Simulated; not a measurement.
Input file for the program:

Input:
```yaml
crystal:
  lattice:
    - [3.9645, 0.0, 0.0]
    - [0.0, 3.9645, 0.0]
    - [0.0, 0.0, 4.9956]
  atoms:
    - { symbol: Pb, position: [0.5, 0.0, 0.2368] }
    - { symbol: Pb, position: [0.0, 0.5, 0.7632] }
    - { symbol: O, position: [0.0, 0.0, 0.0] }
    - { symbol: O, position: [0.5, 0.5, 0.0] }
kpoints:
  mp_grid: { grid: [6, 6, 5] }
basis: { xc_grid: 2 }
hamiltonian:
  xc: pbe
  pseudopotentials: { kind: paw }
scf:
  occupations: { method: gaussian, width: 0.05 }
relax:
  f_tol: 0.02
  max_steps: 150
  cell: {}
output: { eigenvalues: true }
```

Output (shortened):

```
Pseudopotential: Pb, paw, valence charge 14
Pseudopotential: O, paw, valence charge 6
Functional definition: PBE
Crystal: 4 atoms, lattice volume = 78.517 Å³
Basis set: ecut = 420 eV, 1553 PW (Γ), exchange–correlation on 54×54×72 points (8 copies of the dense FFT grid, shifted against one another)
Bands: 24, of which v1, the nominal top of the filled ones, is band 20 counted from 1 (19 counted from 0)
Symmetry: 16 space group operations
Space group: P4/nmm (ITA 129), of the structure as read, at distance tolerance 4.3e-5 Å
k-points: 30 of 180
SCF 1 converged in 6 iterations: F = -24947.030035 eV  dr2 = 4.62e-8
relax step   1: F+E_penalty+E_count = -24947.03003491 eV  Δ(F+E_penalty+E_count) = +0.000e0 eV  max|allowed force component| = 4.589e-1 eV/Å  Δτ_max = 0.0000 Å  P = +5.329 GPa  Ω = 78.517 Å³  (6 SCF iters, dr2 threshold 1.00e-7 eV, accepted)
Crystal: 4 atoms, lattice volume = 87.983 Å³
Basis set: ecut = 420 eV, 1697 PW (Γ), exchange–correlation on 54×54×72 points (8 copies of the dense FFT grid, shifted against one another)
SCF 2 converged in 7 iterations: F = -24947.101601 eV  dr2 = 6.98e-8
relax step   2: F+E_penalty+E_count = -24947.10160147 eV  Δ(F+E_penalty+E_count) = -7.157e-2 eV  max|allowed force component| = 3.143e-2 eV/Å  Δτ_max = 0.0700 Å  P = -0.674 GPa  Ω = 87.983 Å³  energy of the carried Pulay correction = -1.740e-2 eV  (7 SCF …
Crystal: 4 atoms, lattice volume = 86.549 Å³
Basis set: ecut = 420 eV, 1665 PW (Γ), exchange–correlation on 54×54×72 points (8 copies of the dense FFT grid, shifted against one another)
SCF 3 converged in 6 iterations: F = -24947.109406 eV  dr2 = 5.72e-8
relax step   3: F+E_penalty+E_count = -24947.10940607 eV  Δ(F+E_penalty+E_count) = -7.805e-3 eV  max|allowed force component| = 7.224e-2 eV/Å  Δτ_max = 0.0187 Å  P = -0.267 GPa  Ω = 86.549 Å³  energy of the carried Pulay correction = -1.489e-2 eV  (6 SCF …
Crystal: 4 atoms, lattice volume = 86.600 Å³
SCF 4 converged in 5 iterations: F = -24947.110007 eV  dr2 = 8.74e-8
relax step   4: F+E_penalty+E_count = -24947.11000702 eV  Δ(F+E_penalty+E_count) = -6.010e-4 eV  max|allowed force component| = 1.645e-2 eV/Å  Δτ_max = 0.0074 Å  P = +0.096 GPa  Ω = 86.600 Å³  energy of the carried Pulay correction = -1.498e-2 eV  (5 SCF …
Crystal: 4 atoms, lattice volume = 86.852 Å³
Basis set: ecut = 420 eV, 1673 PW (Γ), exchange–correlation on 54×54×72 points (8 copies of the dense FFT grid, shifted against one another)
SCF 5 converged in 5 iterations: F = -24947.109651 eV  dr2 = 5.35e-9
relax step   5: F+E_penalty+E_count = -24947.10965130 eV  Δ(F+E_penalty+E_count) = +3.557e-4 eV  max|allowed force component| = 1.888e-3 eV/Å  Δτ_max = 0.0019 Å  P = -0.009 GPa  Ω = 86.852 Å³  energy of the carried Pulay correction = -1.542e-2 eV  (5 SCF …
Crystal: 4 atoms, lattice volume = 86.852 Å³
Basis set: ecut = 420 eV, 1673 PW (Γ), exchange–correlation on 60×60×72 points (8 copies of the dense FFT grid, shifted against one another)
SCF 6 converged in 7 iterations: F = -24947.137406 eV  dr2 = 8.14e-12
relax step   6: F+E_penalty+E_count = -24947.13740626 eV  Δ(F+E_penalty+E_count) = -2.775e-2 eV  max|allowed force component| = 3.078e-3 eV/Å  Δτ_max = 0.0000 Å  P = +0.457 GPa  Ω = 86.852 Å³  stress off target by 6.43e-1 GPa  SCF on the basis re-selected at …
Crystal: 4 atoms, lattice volume = 88.852 Å³
Basis set: ecut = 420 eV, 1731 PW (Γ), exchange–correlation on 60×60×72 points (8 copies of the dense FFT grid, shifted against one another)
SCF 7 converged in 6 iterations: F = -24947.139068 eV  dr2 = 1.33e-8
relax step   7: F+E_penalty+E_count = -24947.13906789 eV  Δ(F+E_penalty+E_count) = -1.662e-3 eV  max|allowed force component| = 7.797e-3 eV/Å  Δτ_max = 0.0224 Å  P = +0.134 GPa  Ω = 88.852 Å³  energy of the carried Pulay correction = -3.878e-3 eV  (6 SCF …
Crystal: 4 atoms, lattice volume = 90.212 Å³
Basis set: ecut = 420 eV, 1811 PW (Γ), exchange–correlation on 60×60×72 points (8 copies of the dense FFT grid, shifted against one another)
SCF 8 converged in 6 iterations: F = -24947.137324 eV  dr2 = 8.60e-9
relax step   8: F+E_penalty+E_count = -24947.13732438 eV  Δ(F+E_penalty+E_count) = +1.744e-3 eV  max|allowed force component| = 6.598e-3 eV/Å  Δτ_max = 0.0165 Å  P = +0.038 GPa  Ω = 90.212 Å³  energy of the carried Pulay correction = -6.851e-3 eV  (6 SCF …
Crystal: 4 atoms, lattice volume = 90.212 Å³
Basis set: ecut = 420 eV, 1811 PW (Γ), exchange–correlation on 60×60×80 points (8 copies of the dense FFT grid, shifted against one another)
SCF 9 converged in 6 iterations: F = -24947.145942 eV  dr2 = 1.41e-11
relax step   9: F+E_penalty+E_count = -24947.14594199 eV  Δ(F+E_penalty+E_count) = -8.618e-3 eV  max|allowed force component| = 5.536e-3 eV/Å  Δτ_max = 0.0000 Å  P = +0.098 GPa  Ω = 90.212 Å³  stress off target by 2.26e-1 GPa  SCF on the basis re-selected at …
Crystal: 4 atoms, lattice volume = 91.066 Å³
Basis set: ecut = 420 eV, 1819 PW (Γ), exchange–correlation on 60×60×80 points (8 copies of the dense FFT grid, shifted against one another)
SCF 10 converged in 6 iterations: F = -24947.145201 eV  dr2 = 5.91e-9
relax step  10: F+E_penalty+E_count = -24947.14520092 eV  Δ(F+E_penalty+E_count) = +7.411e-4 eV  max|allowed force component| = 1.447e-2 eV/Å  Δτ_max = 0.0086 Å  P = -0.009 GPa  Ω = 91.066 Å³  energy of the carried Pulay correction = -1.545e-3 eV  (6 SCF …
Crystal: 4 atoms, lattice volume = 91.670 Å³
SCF 11 converged in 8 iterations: F = -24947.144204 eV  dr2 = 6.59e-12
relax step  11: F+E_penalty+E_count = -24947.14420431 eV  Δ(F+E_penalty+E_count) = +9.966e-4 eV  max|allowed force component| = 5.831e-3 eV/Å  Δτ_max = 0.0079 Å  P = +0.008 GPa  Ω = 91.670 Å³  energy of the carried Pulay correction = -2.701e-3 eV  (8 SCF iters, accepted)
Crystal: 4 atoms, lattice volume = 91.670 Å³
SCF 12 converged in 6 iterations: F = -24947.147232 eV  dr2 = 3.62e-12
relax step  12: F+E_penalty+E_count = -24947.14723160 eV  Δ(F+E_penalty+E_count) = -3.027e-3 eV  max|allowed force component| = 5.451e-3 eV/Å  Δτ_max = 0.0000 Å  P = +0.021 GPa  Ω = 91.670 Å³  stress off target by 8.29e-2 GPa  SCF on the basis re-selected at …
Crystal: 4 atoms, lattice volume = 92.089 Å³
Basis set: ecut = 420 eV, 1835 PW (Γ), exchange–correlation on 60×60×80 points (8 copies of the dense FFT grid, shifted against one another)
SCF 13 converged in 6 iterations: F = -24947.146605 eV  dr2 = 1.19e-9
relax step  13: F+E_penalty+E_count = -24947.14660513 eV  Δ(F+E_penalty+E_count) = +6.265e-4 eV  max|allowed force component| = 6.739e-3 eV/Å  Δτ_max = 0.0043 Å  P = -0.005 GPa  Ω = 92.089 Å³  energy of the carried Pulay correction = -7.365e-4 eV  (6 SCF …
Crystal: 4 atoms, lattice volume = 92.089 Å³
SCF 14 converged in 5 iterations: F = -24947.147312 eV  dr2 = 1.10e-11
relax step  14: F+E_penalty+E_count = -24947.14731173 eV  Δ(F+E_penalty+E_count) = -7.066e-4 eV  max|allowed force component| = 6.833e-3 eV/Å  Δτ_max = 0.0000 Å  P = -0.002 GPa  Ω = 92.089 Å³  stress off target by 3.72e-3 GPa  SCF on the basis re-selected at …
SCF converged after 5 iterations
Stability not checked: this state was not tested for a lower state beside it, because too few of the mixer's solves of this state at the end of the SCF gave a …
Free energy (F): -24947.147312 eV
Harris-Foulkes:  -24947.147312 eV  (|F-HF|=7.28e-12)
Internal energy: -24947.147312 eV  (E = F + TS)
E sigma→0 (E₀):  -24947.147312 eV
Fermi energy:    7.569534 eV
--- Per-component energies (eV) ---
  E_band       = -170.009636
  E_kinetic    = 925.050261
  E_local      = -3639.783781  (includes V_loc(G=0)·N_el)
  E_nonlocal   = 797.924110
  E_hartree    = 1470.118506
  E_xc         = -587.799167
  E_vxc        = -451.414312  (∫ρ·V_xc dr)
  E_paw        = -21128.186631  (= ΣΔE_a)
  E_vpaw       = -742.027977  (= ΣTr[D̂ρ^β])
  E_aug_tail   = 0.004886  (compensation charges beyond the density's cutoff)
  E_ewald      = -2784.475495
  E_smearing   =  0.000000  (= −TS)
  E_closure    =  0.000000  (closes the sum)
  Σ components = -24947.147312   (vs F -24947.147312, Δ=0.00e0)
--- Forces (eV/Å), atoms counted from 1 ---
  atom   1  Pb     0.00000000     0.00000000    -0.00683259
  atom   2  Pb     0.00000000     0.00000000     0.00683259
  atom   3  O      0.00000000     0.00000000     0.00000000
  atom   4  O      0.00000000     0.00000000     0.00000000
  max |Σ_I F_I| component: 8.67e-19 eV/Å
--- Stress (GPa, compression-positive) ---
       -0.001517       0.000000       0.000000
        0.000000      -0.001517       0.000000
        0.000000       0.000000      -0.003717
  P = ⅓ Tr σ = -0.0023 GPa (-0.023 kbar)
--- Band table (eV; the first three rows and the last of 30) ---
  k-point 0: bands = ["-11.2341", "-10.8431", "-9.1946", "-9.1946", "-9.1457", "-9.1446", "-9.0723", "-9.0342", "-9.0342", "-9.0209", "-9.0033", "-7.7015", "-0.5140", "0.5875", "2.7999", "2.7999", "5.2040", "5.2222", "5.2222", "6.6689", "8.5827", "11.1604", "12.6467", "12.6467"]
  k-point 1: bands = ["-11.2320", "-10.8418", "-9.1888", "-9.1888", "-9.1473", "-9.1424", "-9.0702", "-9.0408", "-9.0408", "-9.0209", "-9.0053", "-7.7003", "-0.8512", "1.0739", "2.8203", "2.8203", "5.1976", "5.2174", "5.2174", "6.4357", "8.5170", "11.1935", "11.7782", "11.7782"]
  k-point 2: bands = ["-11.2284", "-10.8397", "-9.1781", "-9.1781", "-9.1517", "-9.1371", "-9.0667", "-9.0526", "-9.0526", "-9.0209", "-9.0089", "-7.6983", "-1.1852", "1.6924", "2.8537", "2.8537", "5.1885", "5.2089", "5.2089", "5.9988", "8.4997", "11.0024", "11.2703", "11.2703"]
  k-point 29: bands = ["-10.9576", "-10.9576", "-9.1073", "-9.1073", "-9.0473", "-9.0473", "-9.0393", "-9.0393", "-9.0339", "-9.0339", "-8.2356", "-8.2356", "-1.1823", "-1.1823", "3.3463", "3.3463", "4.8445", "4.8445", "5.8296", "5.8296", "9.8541", "9.8541", …
--- Relaxed structure (10 steps of the walk, 10 accepted, 4 SCFs on fresh bases) ---
  F+E_penalty+E_count = -24947.14731173 eV   max|allowed force component| = 6.833e-3 eV/Å   (the final SCF, on the basis selected at the relaxed cell)
  cell:  # Å, volume = 92.0888 Å³
    - [4.056053291410667, 0.0, 0.0]
    - [0.0, 4.056053291410667, 0.0]
    - [0.0, 0.0, 5.5975712409716465]
  atoms:
    - { symbol: Pb, position: [0.49999999999999994, 4.276423536147513e-50, 0.2127163063677346] }
    - { symbol: Pb, position: [0.0, 0.49999999999999994, 0.7872836936322655] }
    - { symbol: O, position: [0.0, 0.0, 0.0] }
    - { symbol: O, position: [0.49999999999999994, 0.49999999999999994, 0.0] }
```

Cost: around 50 core-seconds (rough) on shared cores.

The cell was relaxed with PBE under the symmetry of its start. A crystal of weakly bound layers computed without a dispersion correction: the cell and the soft elastic constants depend strongly on that. Scalar-relativistic: spin–orbit coupling is off unless named, which matters more the heavier the elements.

Potentials: the later of the program's two PAW sets.

The program is a plane-wave DFT code.
